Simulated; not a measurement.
An input:

Input:
```yaml
crystal:
  lattice:
    - [0.0, 3.9786123439, 4.3627609975]
    - [2.2859765052, 0.0, 4.3627609975]
    - [2.2859765052, 3.9786123439, 0.0]
  atoms:
    - { symbol: Si, position: [0.6642259238, 0.3357740762, 0.6642259238] }
    - { symbol: Si, position: [0.3357740762, 0.6642259238, 0.3357740762] }
    - { symbol: Si, position: [0.5857740762, 0.9142259238, 0.5857740762] }
    - { symbol: Si, position: [0.9142259238, 0.5857740762, 0.9142259238] }
    - { symbol: Mo, position: [0.0, 0.0, 0.0] }
    - { symbol: Mo, position: [0.25, 0.25, 0.25] }
kpoints:
  mp_grid: { grid: [11, 11, 11] }
basis: { xc_grid: 2 }
hamiltonian:
  xc: pbesol
  pseudopotentials: { paw: { folder: ./paw }, kind: paw }
scf:
  occupations: { method: gaussian, width: 0.05 }
relax:
  f_tol: 0.002
  max_steps: 60
  cell: { stress_tol: 0.015 }
output: { eigenvalues: true }
```

Q: How many symmetry operations and irreducible k-points will the run report?

A: 8 operations, 216 of 1331 k-points.

Q: With a cutoff of 420 eV, how many plane waves at Γ?

A: 1549.

It took roughly 2.9 core-minutes on shared server cores.

Space group Fddd. The start of the workflow was typed in or built on a structure type; neither database checked (COD, Materials Project) lists it. It is not the phase usual at ambient conditions (space group No. 139). Symmetry was held in the PBEsol relaxation; whether a distortion lowers the energy is not shown. No spin polarisation was allowed.

Potentials: the earlier of the program's two PAW sets. The files were generated under PBE; for other functionals the program regenerates the frozen cores, and for LDA and PBEsol the local potential too.

The program is a plane-wave DFT code.
